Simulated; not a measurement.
# PaRuSi in the BaPtSb-type structure

The computed numbers are results of PBEsol, scalar-relativistic (collinear spin) in a plane-wave PAW code at 420 eV, 8×8×10 k-mesh, Gaussian smearing of 0.05 eV. The datasets are the program's generated set soft_2.

```
Pa Ru Si
1.0
     4.32407    0.00000    0.00000
    -2.16204    3.74476    0.00000
     0.00000    0.00000    3.29315
Pa Ru Si
1 1 1
Direct
  0.00000 0.00000 0.00000
  0.66667 0.33333 0.50000
  0.33333 0.66667 0.50000
```

This is a trial structure made by placing the elements on a prototype's sites, so it needn't be the stable form.

Magnetic state: non-magnetic, site spin moments none.

Cell and atoms are those of this level's equilibrium.

Path: Γ–M–K–Γ–A–L–H–A | L–M | H–K, with Γ = (0.000, 0.000, 0.000), M = (0.500, 0.000, 0.000), K = (0.333, 0.333, 0.000), A = (0.000, 0.000, 0.500), L = (0.500, 0.000, 0.500), H = (0.333, 0.333, 0.500) in reciprocal vectors of the calculation's cell.

Levels between -3 and 5 eV from the Fermi level at the path's named points (both spins alike):
| point | below E_F (eV) | above E_F (eV) |
| --- | --- | --- |
| Γ | -1.62 -1.62 -1.06 -0.33 -0.33 | 1.02 1.43 1.43 1.59 1.79 1.91 1.91 4.55 |
| M | -2.36 -1.73 -1.68 -0.30 | 0.42 1.19 1.25 1.27 1.42 1.60 1.91 2.63 2.81 3.44 3.68 |
| K | -2.83 -2.71 -2.24 -1.09 -0.84 | 0.72 0.98 1.08 1.27 1.49 1.49 2.10 2.19 2.29 3.39 4.36 4.62 |
| A |  | 0.07 0.07 0.10 0.58 1.59 1.66 1.94 1.94 2.54 2.54 4.11 4.11 |
| L | -2.82 -2.34 -1.99 -0.85 -0.76 | 0.49 0.61 1.28 1.40 1.40 1.65 1.92 2.05 2.36 4.20 |
| H | -2.00 -1.86 -0.84 | 0.09 0.49 0.58 0.76 1.16 1.58 1.73 1.95 2.02 2.18 |

**Question.** By these bands, is it a metal or an insulator, and if it has a gap, where are the band edges on this path?

**Answer.** A metal: bands cross the Fermi level.

The calculation's cell holds 33 valence electrons, an odd number. Without magnetic order each band takes two, so one stays part-filled and the crystal must be a metal. (Only strong correlation, outside this picture, could make a Mott insulator of it.)

For elements this heavy, spin–orbit coupling would shift levels and gaps; it isn't included here. The starting moments died out; a magnetic state reached from other starts isn't excluded.

Cost: the run behind this (3 atoms in its input, 2 SCF iterations) took 55 s of wall time on 4 threads (processor not recorded). The command was `dft run input.yaml --threads 4 --pin off --max-ram 4096MiB --backend cpu --events-out ev --progress --plain --runs-dir out`. The program was a development build.
